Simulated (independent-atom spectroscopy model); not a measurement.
Model calculation of the angle-resolved photoelectron peak ratio of a uniform film on a substrate, with effective attenuation lengths from TPP-2M inelastic mean free paths (nominal band gaps) corrected for elastic scattering by the single-scattering albedo, Dirac-Hartree-Slater cross sections, magic-angle geometry in the dipole approximation. Angles are from the surface normal. Film Hf (11.85 g/cm³) on InP (4.81 g/cm³), photon energy 9251.7 eV, peaks Hf 3p3/2 (film) and In 2p3/2 (substrate).

Attenuation lengths: 8.80 nm for the film peak in the film, 6.95 nm for the substrate peak in the film and 8.48 nm in the substrate.

Q: The model is R = R∞·[1 − exp(−d/(L_f cos θ))]/exp(−d/(L_s cos θ)), with L_f and L_s the lengths of the film and substrate peaks in the film, and R∞ = 1.522 the ratio of the two bulk signals. How thick is the film?

| emission angle (°) | film/substrate ratio |
| --- | --- |
| 0 | 0.0960 |
| 10 | 0.0975 |
| 20 | 0.102 |
| 30 | 0.112 |
| 40 | 0.127 |
| 45 | 0.138 |
| 50 | 0.153 |
| 55 | 0.173 |

A: d = 0.53 nm. At normal emission 1 − exp(−d/L_f) = 0.0584 and exp(−d/L_s) = 0.927, which gives R ≈ 0.0960.
